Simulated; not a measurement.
EuGe2Ru2:
```
CELL_PARAMETERS angstrom
     -2.14120     2.14120     5.04724
      2.14120    -2.14120     5.04724
      2.14120     2.14120    -5.04724
ATOMIC_POSITIONS crystal
  Eu 0.00000 0.00000 0.00000
  Ge 0.63669 0.63669 0.00000
  Ge 0.36331 0.36331 0.00000
  Ru 0.25000 0.75000 0.50000
  Ru 0.75000 0.25000 0.50000
```
The run started spin-polarised and ended ferromagnetic.

Relaxed with r²SCAN. Special points in fractions of this cell's reciprocal vectors: Γ (0.000, 0.000, 0.000); X (0.000, 0.000, 0.500); P (0.250, 0.250, 0.250); N (0.000, 0.500, 0.000); M (0.500, 0.500, -0.500); S (0.295, 0.705, -0.295); S0 (-0.295, 0.295, 0.295); R (-0.090, 0.090, 0.500); G (0.500, 0.500, -0.090).

**Question.** List the band energies nearest the Fermi level at these points for plane-wave PAW r²SCAN.

**Answer.** In eV from the Fermi level; about four levels below and three above (degenerate sets whole), none deeper than 8.9 eV; points with the same levels are listed once.

```
k                                  below                above
---  -----------------------------------  -------------------
Γ ↑        -1.79 -1.79 -0.84 -0.20 -0.09       0.05 0.05 1.26
X ↑              -1.83 -1.61 -0.47 -0.43       0.08 0.10 1.69
P ↑        -1.90 -1.90 -1.60 -0.46 -0.44  0.06 0.06 1.81 1.81
N ↑              -1.67 -1.58 -1.45 -0.70       0.19 1.79 3.34
M ↑              -2.22 -2.22 -1.77 -0.09       0.58 0.58 1.30
S ↑              -1.57 -1.30 -1.24 -1.14       1.89 1.91 1.97
R ↑              -1.91 -1.75 -0.94 -0.49       0.30 0.82 1.71
Γ ↓              -0.23 -0.22 -0.22 -0.13       0.11 0.55 1.38
X ↓              -0.34 -0.25 -0.08 -0.02       1.73 1.90 3.59
P ↓  -0.40 -0.40 -0.40 -0.18 -0.18 -0.02       1.83 1.83 3.29
N ↓        -0.39 -0.38 -0.26 -0.19 -0.07       0.09 1.44 3.11
M ↓              -0.31 -0.25 -0.25 -0.09       0.64 0.64 1.38
S ↓        -0.38 -0.38 -0.32 -0.28 -0.17       1.63 1.92 1.98
R ↓              -0.40 -0.37 -0.27 -0.21       0.14 0.63 1.74
```

Space group I4/mmm. The workflow started from a Materials Project entry (that database holds measured and hypothetical structures alike); the Crystallography Open Database copy checked does not list it. Whether it is the stable phase at ambient conditions was not checked. The r²SCAN relaxation kept the symmetry of its start; whether a distortion lowers the energy is not shown. Spin order of the final state: ferromagnetic, with the Eu moment along spin down (↓ is the majority spin). With one Eu per cell, no antiferromagnetic order of the Eu moments was tried, so this is not a proven ground state. Caveat: open 4f shells can settle in a state that is not the lowest. Other orbital occupations within this spin state were not tried. No Hubbard U is applied. Scalar-relativistic: spin–orbit coupling is off unless named, which matters more the heavier the elements.

Potentials: the later of the program's two PAW sets.
